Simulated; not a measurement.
Polymorphs of GaSb, each relaxed with DFT-PBEsol with PAW potentials:

A: C2/m, a = 6.9143 Å, b = 3.9830 Å, c = 4.0645 Å, α = 90.00°, β = 124.33°, γ = 90.00°

B: wurtzite (P6_3mc), a = b = 4.3055 Å, c = 7.0997 Å, α = β = 90.00°, γ = 120.00°

C: P6_3mc, a = b = 4.312 Å, c = 14.154 Å, α = β = 90.00°, γ = 120.00°

D: P6_422, a = b = 4.345 Å, c = 9.413 Å, α = β = 90.00°, γ = 120.00°

Q: Put the candidates in order of energy per atom at 0 K, lowest first, for PBEsol.

A: C (+0 meV/atom), B (+6 meV/atom), D (+109 meV/atom), A (+143 meV/atom)

Constructed cells (a structure type filled with these elements, in neither database checked): A. Typed or built starts, not in the databases checked: D. Not the usual ambient phase: A; B; C; D. All cells were relaxed under the symmetry of their starts (and spin orders); stability against distortions was not tested throughout. Scalar-relativistic: spin–orbit coupling is off unless named, which matters more the heavier the elements.

Energies hold the estimated change up to a 700 eV cutoff; steps of a few meV lie near the error of the meshes.

Potentials: the later of the program's two PAW sets.
